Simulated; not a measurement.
B$_{4}$C:
```
B4C
1.0
    2.80837     1.62141     4.01996
   -2.80837     1.62141     4.01996
    0.00000    -3.24283     4.01996
B C
12 3
Direct
  0.30924   0.80617   0.80617
  0.69076   0.19383   0.19383
  0.80617   0.30924   0.80617
  0.19383   0.69076   0.19383
  0.80617   0.80617   0.30924
  0.19383   0.19383   0.69076
  0.67035   0.99406   0.99406
  0.32965   0.00594   0.00594
  0.99406   0.67035   0.99406
  0.00594   0.32965   0.00594
  0.99406   0.99406   0.67035
  0.00594   0.00594   0.32965
  0.61037   0.61037   0.61037
  0.38963   0.38963   0.38963
  0.50000   0.50000   0.50000
```

Relaxed with PBEsol. Special points in fractions of this cell's reciprocal vectors: Γ (0.000, 0.000, 0.000); T (0.500, 0.500, 0.500); H2 (0.725, 0.275, 0.500); H0 (0.500, -0.275, 0.275); L (0.500, 0.000, 0.000); S0 (0.388, -0.388, 0.000); S2 (0.612, 0.000, 0.388); F (0.500, 0.000, 0.500).

### Question
List the band energies nearest the valence-band maximum at these points for DFT-PBEsol with PAW potentials.

### Answer
In eV from the valence-band maximum; about four levels below and three above (degenerate sets whole), none deeper than 8.9 eV; points with the same levels are listed once.

```json
[
 {"k": "Γ", "below": "-1.02 -1.02 -0.06 -0.06", "above": "2.44 2.44 4.97"},
 {"k": "T", "below": "-1.30 -0.75 -0.75 -0.43", "above": "1.80 1.80 4.16"},
 {"k": "H2", "below": "-1.94 -1.44 -1.07 -1.06", "above": "1.97 2.19 4.05"},
 {"k": "L", "below": "-1.98 -1.95 -1.04 -0.01", "above": "1.47 2.16 4.33"},
 {"k": "S0", "below": "-2.06 -2.01 -0.89 -0.64", "above": "1.83 2.24 3.65"},
 {"k": "F", "below": "-1.97 -1.69 -0.64 -0.54", "above": "2.18 2.27 3.53"}
]
```

Space group R-3m. The workflow started from a Materials Project entry (that database holds measured and hypothetical structures alike); the Crystallography Open Database copy checked does not list it. It is an idealised ordering, B$_{12}$(CCC), with C–C–C chains between all-boron icosahedra. Real boron carbide near this composition has mainly C–B–C chains and carbon within the icosahedra, so these levels should not be taken for that material's. The cell was relaxed with PBEsol under the symmetry of its start; phonons on a q-mesh show no instability.

Potentials: the earlier of the program's two PAW sets. The files were generated under PBE; for other functionals the program regenerates the frozen cores, and for LDA and PBEsol the local potential too.
